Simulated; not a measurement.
Formation energies at 0 K from PBEsol (plane waves, PAW), against the elements in the same set-up, with no fitted corrections:

| phase | ΔH_f (eV/atom) |
|---|---|
| Si3Ge, P-4m2 (Si on 2g, Si on 1a, Ge on 1c) | 0.010 |
| SiGe3, P-4m2 (Si on 1a, Ge on 2g, Ge on 1c) | 0.013 |
| SiGe, R-3m (Si on 6c, Ge on 6c) | 0.012 |

All three ordered phases lie above the elements. For SiGe, the lowest competing mixture is 0.50 Ge + 0.50 Si (fractions of atoms) at 0.000 eV/atom, so the ordered compound lies 12 meV/atom above it and is unstable at 0 K against separation into the elements. Mixing entropy, which makes silicon and germanium form a disordered solid solution at higher temperatures, is left out here. The full set behind this holds at least three quarters of the ordered compounds of these elements in the selection from the Crystallography Open Database that was checked; others could change the result.

Typed or built starts, not in the databases checked: SiGe, R-3m (Si on 6c, Ge on 6c); Si3Ge, P-4m2 (Si on 2g, Si on 1a, Ge on 1c); SiGe3, P-4m2 (Si on 1a, Ge on 2g, Ge on 1c). All cells were relaxed under the symmetry of their starts (and spin orders); stability against distortions was not tested throughout. Spin–orbit coupling is left out wherever it is not named.

Potentials: the later of the program's two PAW sets.

Formation energies count from the lowest solids of the elements computed at the same level, not from gases.
